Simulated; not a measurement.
# Calculated field gradients at the nuclei for VPO5

The cell is a computed structure from the Materials Project (it need not be an observed phase).

```
CELL_PARAMETERS angstrom
4.78850 0.00000 0.00000
-0.01813 6.15555 0.00000
-0.01325 -0.00127 6.16074
ATOMIC_POSITIONS crystal
V 0.77620 0.26214 0.24967
V 0.22384 0.75272 0.75013
P 0.49990 0.75809 0.25015
P 0.50036 0.25688 0.74989
O 0.88848 0.75726 0.75014
O 0.70073 0.56378 0.26804
O 0.68173 0.96353 0.23187
O 0.69107 0.24594 0.54953
O 0.69261 0.28123 0.94923
O 0.30881 0.73578 0.05013
O 0.30795 0.76840 0.44992
O 0.29898 0.45137 0.73470
O 0.31779 0.05176 0.76618
O 0.11156 0.25813 0.25042
```

Sites (sets of like atoms) are named by element and the number of their first atom in this list.

Method: Kohn–Sham DFT, r2SCAN, plane waves and PAW, scalar-relativistic, 500 eV cutoff, Γ-centred 5×4×4 k-points, Fermi–Dirac smearing 0.02 eV.

V_zz is the principal component of the electric field gradient with the largest magnitude, η = (V_xx − V_yy)/V_zz and C_Q = eQV_zz/h. Directions are in the Cartesian axes of the cell vectors above, for the atom listed; none is given where the gradient is under 0.02 or η is above 0.95.

Task: Which values are expected at the nuclei?

Result: 

```tsv
site	first atom	first shell	V_zz (10²¹ V/m²)	η	direction of V_zz (x, y, z)
V1	1	5 O at 1.61–1.90 Å	0.067	0.46	0.91 -0.24 0.35
V2	2	5 O at 1.61–1.90 Å	0.11	0.81	0.94 0.30 0.16
P3	3	4 O at 1.54 Å	0.89	0.12	1.00 0.06 0.01
P4	4	4 O at 1.54 Å	0.88	0.13	1.00 0.00 0.00
O5	5	1 V at 1.61 Å	0.96	0.02	1.00 0.03 0.01
O6	6	1 P at 1.54 Å, 1 V at 1.90 Å, angle 151°	10.85	0.13	-0.49 0.87 -0.03
O7	7	1 P at 1.54 Å, 1 V at 1.89 Å, angle 158°	11.15	0.06	0.45 0.89 -0.04
O8	8	1 P at 1.54 Å, 1 V at 1.90 Å, angle 155°	11.05	0.09	-0.47 0.02 0.88
O9	9	1 P at 1.54 Å, 1 V at 1.90 Å, angle 154°	10.98	0.10	0.47 0.05 0.88
O10	10	1 P at 1.54 Å, 1 V at 1.89 Å, angle 154°	11.01	0.09	0.47 0.04 0.88
O11	11	1 P at 1.54 Å, 1 V at 1.90 Å, angle 155°	11.03	0.09	-0.47 0.01 0.88
O12	12	1 P at 1.54 Å, 1 V at 1.89 Å, angle 151°	10.85	0.12	-0.49 0.87 -0.03
O13	13	1 P at 1.54 Å, 1 V at 1.90 Å, angle 158°	11.17	0.06	0.46 0.89 -0.03
O14	14	1 V at 1.61 Å	0.95	0.01	1.00 0.05 0.00
```

At O5 and O14 V_zz points along its bond to V (within 4°) in each case. At O7 and O13 V_zz points along the line of its two bonds (within 4°) in each case.

At this cell the r2SCAN pressure is -8 GPa, so with r2SCAN the cell would shrink if it were relaxed. The entry's cell may itself be off. The largest force is 1.9 eV/Å, so the atoms aren't at the calculated equilibrium and relaxing them would move these values.

The run took 2 min of wall time (2 min of CPU time) and 0.87 GiB at its peak, on 1 thread of Arm Neoverse V2 (aarch64; 8 cores open to the job, memory cap 2.5 GiB, no GPU), a shared host with a load of 0.3 a core.
